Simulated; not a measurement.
input.yaml:

```yaml
crystal:
  lattice:
    - [-1.7505201615, 1.7505201615, 6.5173844924]
    - [1.7505201615, -1.7505201615, 6.5173844924]
    - [1.7505201615, 1.7505201615, -6.5173844924]
  atoms:
    - { symbol: Pa, position: [0.0, 0.0, 0.0], spin: 1.41 }
    - { symbol: Br, position: [0.3678981338, 0.3678981338, 0.0] }
    - { symbol: Br, position: [0.6321018662, 0.6321018662, 0.0] }
basis:
  ecutwfc: 420
  ecutrho_ratio: 4
kpoints:
  mp_grid: { grid: [12, 12, 12] }
  band_path:
    path:
      - [[0.0, 0.0, 0.0], [0.0, 0.0, 0.5], [0.25, 0.25, 0.25], [0.0, 0.5, 0.0], [0.0, 0.0, 0.0], [0.5, 0.5, -0.5], [0.26803547, 0.73196453, -0.26803547]]
      - [[-0.26803547, 0.26803547, 0.26803547], [0.0, 0.0, 0.0]]
      - [[0.0, 0.0, 0.5], [-0.03607095, 0.03607095, 0.5]]
      - [[0.5, 0.5, -0.03607095], [0.5, 0.5, -0.5]]
    npoints: 14
hamiltonian:
  xc: pbesol
scf:
  occupations: { method: gaussian, width: 0.05 }
  lower_state_search: "off"
  n_extra_bands: 18
output:
  forces: true
  stress: true
  eigenvalues: true
  populations: true
  hubbard: { sites: [{ species: Pa, l: f }] }
  dos: { projected: true, de: 0.02, nscf_kmesh: { grid: [18, 18, 18] } }
  bader: false
  write_density: true
  write_potential: true
  elf: true
  volumetric_format: npy
magnetization:
  spin_polarized: true
checkpoint:
  read: start.run
```

Launched as:
```sh
dft run input.yaml --threads 4 --pin off --max-ram 4096MiB --backend cpu --events-out ev --progress --plain --runs-dir out
```

The folder start.run holds the converged state of an earlier run on the same cell; the run starts from that state's density and uses only the symmetry operations that the state has.

The start was a prototype's sites filled with these elements, not a measured cell.

Problem. What will the run give?

Solution. Pressure 0.0 GPa, gap on the mesh zero (metallic), site spin moments Pa 1.28 μB (PBEsol, scalar-relativistic).

The output:

```
scf.n_extra_bands = 18 over 14 filled bands (N_el = 27.0): the run solves 32 bands
Pseudopotentials: kind: paw
Pseudopotential: Pa, paw, valence charge 13, recommended cutoff 420 eV (normal), Pa.paw
Pseudopotential: Br, paw, valence charge 7, recommended cutoff 420 eV (normal), Br.paw
Crystal: 3 atoms, lattice volume = 79.885 Å³
Basis set: ecut = 420 eV, 1573 PW (Γ), FFT grids on a1+a3, a2+a3, a3, exchange–correlation on 48×48×96 points (8 copies of the dense FFT grid, shifted against one another)
Bands: 32, of which v1, the nominal top of the filled ones, is band 14 counted from 1 (13 counted from 0)
Symmetry: 16 space group operations
Space group: I4/mmm (ITA 139), of the structure as read, at distance tolerance 4.3e-5 Å
Magnetic group: BNS 139.531 (UNI 1191), of the structure as read, at distance tolerance 4.3e-5 Å
k-points: 163 of 1728
Initial density: read from a saved state, or passed on in memory by an earlier SCF of this step, an earlier step, the calling program or the single point that the run made first
Starting moments: Σ|m| = 1.41 μB on 1 of 3 sites; this step starts from the density that it was given
Initial wavefunctions: pseudopotential atomic-orbital guess
Functional: x = pbesol(κ = 0.804, μ = 0.12346), c = pbesol(β = 0.046)
iter 1 solved again at ethr=2.90e-7 eV; its pass at ethr=3.10e-3 eV (dr2=7.84e-5 eV) is discarded
```

SCF trace (energy estimate counted from the last row):
```
iteration  ΔE (eV)  density residual (eV)  M (μB)
        1    0.000               7.88e-10   1.674
        2    0.000               1.53e-10   1.674
```

```
SCF 1 converged in 2 iterations: F = -18942.820375 eV  dr2 = 1.53e-10
NSCF: frozen V_eff on 130 k-points
NSCF: frozen V_eff on 480 k-points
SCF converged after 2 iterations
Magnetization: 1.6741 μB (14.3370 up, 12.6630 down)
Absolute magnetization: 1.7344 μB (∫|ρ↑−ρ↓|, with the PAW one-centre terms)
Per-site moments (μB) at R_I (Å): [(1.27802, 1.24392), (0.00247, 1.24392), (0.00247, 1.24392)]
Free energy (F): -18942.820375 eV
E sigma→0 (E₀):  -18942.817809 eV
Entropy (-TS):   -0.005131 eV (-1.710 meV/atom)
Fermi energy:    11.408948 eV
--- Per-component energies (eV) ---
  E_band       = -29.465036
  E_kinetic    = 517.591050
  E_local      = -1102.596114  (includes V_loc(G=0)·N_el)
  E_nonlocal   = 342.300778
  E_hartree    = 365.677121
  E_xc         = -755.687119
  E_vxc        = -384.998001  (∫ρ·V_xc dr)
  E_paw        = -16692.351078  (= ΣΔE_a)
  E_vpaw       = -133.117307  (= ΣTr[D̂ρ^β])
  E_aug_tail   = 0.000003  (compensation charges beyond the density's cutoff)
  E_ewald      = -1618.092188
  E_core_change = 0.342303  (= ΣΔE_core)
  E_smearing   = -0.005131  (= −TS)
--- Forces (eV/Å), atoms counted from 1 ---
  atom   1  Pa     0.00000000     0.00000000     0.00000000
  atom   2  Br     0.00000000     0.00000000    -0.00149430
  atom   3  Br     0.00000000     0.00000000     0.00149430
--- Stress (GPa, compression-positive) ---
       -0.015090       0.000000       0.000000
        0.000000      -0.015090       0.000000
        0.000000       0.000000       0.013655
  P = ⅓ Tr σ = -0.0055 GPa (-0.055 kbar)
--- Band table (eV; the first three rows and the last of 326) ---
  k-point 0 ↑: bands = ["-31.2681", "-8.9269", "-7.3091", "-7.3091", "-6.5847", "-5.0467", "3.6432", "6.5921", "6.5921", "7.2049", "7.2721", "7.2721", "8.8569", "10.8877", "11.5153", "11.6059", "11.6059", "11.8291", "12.0571", "12.3139", "12.5306", "12.5306", "15.5515", "15.6399", "15.8660", "15.8660", "17.0154", "18.5639", "19.5697", "21.9687", "21.9687", "22.3466"]
  k-point 1 ↑: bands = ["-31.2575", "-8.8471", "-7.6855", "-7.4008", "-6.1962", "-5.1249", "3.8672", "6.3083", "6.5948", "6.7012", "7.0481", "7.1874", "9.2684", "11.0996", "11.4339", "11.5548", "11.6196", "11.8415", "12.0071", "12.6239", "12.6330", "12.9718", "14.7949", "15.4529", "15.7149", "16.7528", "17.2853", "18.2460", "19.6973", "21.0366", "21.7500", "22.1012"]
  k-point 2 ↑: bands = ["-31.2286", "-8.6292", "-8.1655", "-7.6420", "-5.7050", "-5.3133", "4.3973", "5.6739", "5.7081", "6.5628", "6.6485", "7.0303", "10.1147", "11.2186", "11.4701", "11.5170", "11.6711", "11.7619", "12.0700", "12.8601", "12.9913", "13.8039", "14.1904", "15.3271", "15.4315", "17.2471", "17.9732", "18.2132", "20.0844", "20.5256", "21.0223", "21.7634"]
  k-point 162 ↓: bands = ["-30.5467", "-8.4846", "-6.6937", "-6.6937", "-6.3764", "-5.0336", "4.6968", "5.7827", "6.8399", "6.8399", "7.1233", "7.1233", "9.4600", "11.4201", "11.5627", "12.2335", "12.2335", "12.3927", "12.5682", "13.3661", "13.3661", "14.4669", "15.6351", "16.0178", "16.4459", "16.4459", "18.0556", "18.2293", "20.0314", "20.6897", "20.6897", "21.6251"]
--- Löwdin populations: 3 sites ---
  site symbol       q [e]    m [muB]
     0     Pa     13.3059     1.6776
     1     Br      6.7924    -0.0144
     2     Br      6.7924    -0.0144
--- Occupation matrices: 1 shell (Löwdin-built; ε = 2.00e-2, provisional) ---
  Pa0 f_5F up     Tr n = 1.6193  λ = 0.053 0.082 0.137 0.137 0.184 0.513 0.513
  Pa0 f_5F dn     Tr n = 0.2749  λ = 0.020 0.020 0.023 0.026 0.058 0.058 0.071
```

Run time: 27 s on 4 threads of Arm Neoverse V2, with other jobs on the host, peak memory 1.4 GiB.

Semilocal functionals without a Hubbard U often give a metal, as here, for f-electron compounds that are insulators. Spin–orbit coupling, which matters for such heavy elements, is left out. The run wasn't fully tested for a lower electronic state. Site moments are of spin, integrated over atomic spheres. The structure is layered, and this functional has no dispersion term, so the layers' spacing is poorly fixed, often too long, and so is what hangs on it. No antiparallel order was tried.
